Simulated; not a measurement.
Monolayer Au (flat triangular-type, P6/mmm in the vacuum cell, 1 atoms) under equal strain ε along x and y, atoms relaxed, the unnamed program at the PBE level (PAW). Strained cells keep size and symmetry, so buckling is not allowed; words on stability below refer to the unstrained layer.

| ε (%) | tension xx (N/m) |
|---|---|
| -4 | -7.60 |
| -2 | ? |
| 0 | 0.00 |
| 2 | 2.31 |
| 4 | 3.96 |

Fit the shown tensions and predict the withheld one.

A parabola gives σ = -0.05 + 144.0ε + (-1109)ε² N/m, whose slope estimates C11 + C12. At ε = -0.02 that is -3.37 N/m. The run itself gave -3.21 N/m.

The layer was typed in or built on a layer type; whether it exists free-standing was not checked. It is flat by the symmetry kept. Symmetry was held in the PBE relaxation; its stability against distortions is not shown here. Scalar-relativistic: spin–orbit coupling is off unless named, which matters more the heavier the elements.

Potentials: the earlier of the program's two PAW sets.
